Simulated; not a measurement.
BRh (NiAs type, P6_3/mmc) is relaxed with plane-wave PAW LDA. What lattice parameters of the conventional cell result?

a = 3.334 Å, c = 4.061 Å.

Is it a metal or does it have a gap at this level?

No gap at this level.

The first step of the workflow began from a Materials Project structure, measured or hypothetical; the Crystallography Open Database copy checked does not list it. Whether it is the stable phase at ambient conditions was not checked. Symmetry was held in the LDA relaxation; its stability against distortions is not shown here. No spin polarisation was allowed. Scalar-relativistic: spin–orbit coupling is off unless named, which matters more the heavier the elements.

Potentials: the later of the program's two PAW sets.
